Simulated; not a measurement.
SbO2:
```
SbO2
1.0
    6.11540     2.46214     0.00000
   -6.11540     2.46214     0.00000
   -1.26702     0.00000     5.38615
Sb O
4 8
Direct
  0.71217   0.71217   0.75000
  0.28783   0.28783   0.25000
  0.50000   0.00000   0.00000
  0.00000   0.50000   0.50000
  0.49063   0.67906   0.03442
  0.50937   0.32094   0.96558
  0.67906   0.49063   0.46558
  0.32094   0.50937   0.53442
  0.84483   0.22199   0.80830
  0.15517   0.77801   0.19170
  0.22199   0.84483   0.69170
  0.77801   0.15517   0.30830
```

Relaxed with PBE.

Task: Which orbitals make up the states near the band edges in PBE in a plane-wave PAW code?

Result: Top 1 eV of the valence band: O 2p 80 %, Sb 5s 11 %, Sb 5p 7 %. Bottom 1 eV of the conduction band: O 2p 37 %, Sb 5s 32 %, Sb 5p 17 %, O 2s 11 %. Projections are on Löwdin-orthogonalised atomic valence shells; empty p or d shells of many metals are not among them.

Task: Tabulate the density of states.

Result: States/eV per cell of 12 atoms, in 0.25 eV bins, energy from the valence-band maximum.

```csv
E (eV),total,O 2p,Sb 5p,Sb 5s
-7.85,1.57,0.68,0.07,0.64
-7.60,0.86,0.37,0.04,0.36
-7.35,1.44,0.64,0.09,0.57
-7.10,1.72,0.81,0.14,0.61
-6.85,1.33,0.65,0.12,0.44
-6.60,1.02,0.52,0.11,0.29
-6.35,0.91,0.50,0.13,0.21
-6.10,2.72,1.81,0.61,0.20
-5.85,3.65,2.50,0.86,0.16
-5.60,4.39,3.05,1.06,0.13
-5.35,4.87,3.38,1.15,0.17
-5.10,5.39,3.68,1.24,0.27
-4.85,6.97,4.79,1.59,0.30
-4.60,5.83,4.02,1.23,0.29
-4.35,7.05,5.04,1.41,0.24
-4.10,5.38,4.00,0.98,0.12
-3.85,5.39,4.09,0.91,0.14
-3.60,5.76,4.51,0.88,0.11
-3.35,5.55,4.37,0.81,0.12
-3.10,6.61,5.37,0.82,0.12
-2.85,7.14,6.04,0.72,0.10
-2.60,5.18,4.47,0.44,0.08
-2.35,9.10,8.12,0.56,0.12
-2.10,9.65,8.84,0.43,0.11
-1.85,12.14,11.34,0.36,0.15
-1.60,13.24,12.52,0.29,0.14
-1.35,13.43,12.78,0.27,0.14
-1.10,12.74,12.04,0.22,0.24
-0.85,7.62,6.91,0.20,0.34
-0.60,6.96,5.64,0.38,0.81
-0.35,7.02,5.27,0.62,1.00
-0.10,3.31,2.13,0.44,0.67
0.15,0.00,0.00,0.00,0.00
0.40,0.00,0.00,0.00,0.00
0.65,0.00,0.00,0.00,0.00
0.90,0.00,0.00,0.00,0.00
1.15,0.00,0.00,0.00,0.00
1.40,0.00,0.00,0.00,0.00
1.65,0.00,0.00,0.00,0.00
1.90,0.00,0.00,0.00,0.00
2.15,0.58,0.21,0.11,0.18
2.40,1.16,0.44,0.19,0.38
2.65,1.44,0.54,0.24,0.47
2.90,1.81,0.65,0.32,0.59
3.15,1.85,0.66,0.38,0.56
3.40,1.85,0.62,0.47,0.51
3.65,3.71,0.93,1.62,0.64
3.90,3.05,0.82,1.32,0.51
4.15,3.03,0.62,1.78,0.27
4.40,3.10,0.70,1.76,0.30
4.65,5.72,1.41,3.27,0.49
4.90,4.99,1.34,2.55,0.63
5.15,4.82,1.16,2.66,0.49
5.40,3.61,0.83,2.12,0.30
5.65,5.05,1.10,3.11,0.31
5.90,2.28,0.48,1.44,0.12
6.15,2.89,0.61,1.78,0.19
6.40,3.35,0.68,2.15,0.16
6.65,3.74,0.76,2.48,0.14
6.90,4.45,0.97,2.91,0.17
```

Space group C2/c. The workflow started from a Materials Project entry (that database holds measured and hypothetical structures alike); the Crystallography Open Database files this formula in space group No. 15, but the cells were not matched. Its standing as an ambient phase is unchecked. The PBE relaxation kept the symmetry of its start; whether a distortion lowers the energy is not shown. Scalar-relativistic: spin–orbit coupling is off unless named, which matters more the heavier the elements.

Potentials: the earlier of the program's two PAW sets.
